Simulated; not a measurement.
Ga3Ni2:
```
CELL_PARAMETERS angstrom
      4.07700     0.00000     0.00000
     -2.03850     3.53078     0.00000
      0.00000     0.00000     4.91699
ATOMIC_POSITIONS crystal
  Ga 0.66667 0.33333 0.36027
  Ga 0.33333 0.66667 0.63973
  Ga 0.00000 0.00000 0.00000
  Ni 0.66667 0.33333 0.85875
  Ni 0.33333 0.66667 0.14125
```

Relaxed with PBE.

Question: Map the electron localisation function on the plane through (0.667, 0.333, 0.360) spanned by u = [0, 0, 1] and v = [1, -1, 0] in lattice vectors, from PBE (plane waves, PAW).

Answer: x is the fraction of u, y of v (the angle between them is 90°; rows are the nearest grid lines); atoms in the plane: Ga at (0.00, 0.00), Ga at (0.28, 0.67), Ga at (0.64, 0.33), Ni at (0.50, 0.00), Ni at (0.78, 0.67).
```
|@  .--=:::=+##+-:::--:.  @|
| ..:--=-::--==--:::---:.  |
|.::--==-::::--::::----:::.|
|---==+===-:::::::---------|
|======------::::-:::::--==|
|===--:::::-----:::::::::-=|
|-==--:...::---::::----:::-|
|:=--.  -  .:--:::-+**+-:::|
|:=--.  #  .:--:::-+##+-:::|
|-=--:.....:---::::-==-:::-|
|-==--::::::----:::::-::::-|
|-----:::::--===---::::::--|
|:::::::::----------------:|
|........::-::::::::-:--::.|
|..    ...:::::.....:::::..|
|.      ..::::.  #  .::::..|
|.      ..::::.  -  .::::..|
|...  ....::::::...::::::..|
|........::-----::::::--::.|
|::::---------------==---::|
|:::------:::::::--===--:::|
|.::--==-:::---::::----:::.|
| ..:--=-::--==--:::---:.  |
|@  .--=:::=+##+-:::--:.  @|
```
Scale: ten equal steps from -0.049 (start of ' ') to 0.999 (end of '@'), in the order ' .:-=+*#%@'; x runs from 0.000 to 1.00, y from 0.000 (bottom) to 1.00 (top).

The density is the valence pseudo-density with augmentation charge, so density and ELF within about 1 Å of a nucleus are not all-electron values.

Space group P-3m1 (La2O3 or Ni2Al3 type). The workflow started from a Materials Project entry (that database holds measured and hypothetical structures alike); the Crystallography Open Database files this formula in space group No. 164, but the cells were not matched. Its standing as an ambient phase is unchecked. The cell was relaxed with PBE under the symmetry of its start; of distortions, only those at the zone centre were tested. The run is not spin-polarised.

Potentials: the later of the program's two PAW sets.
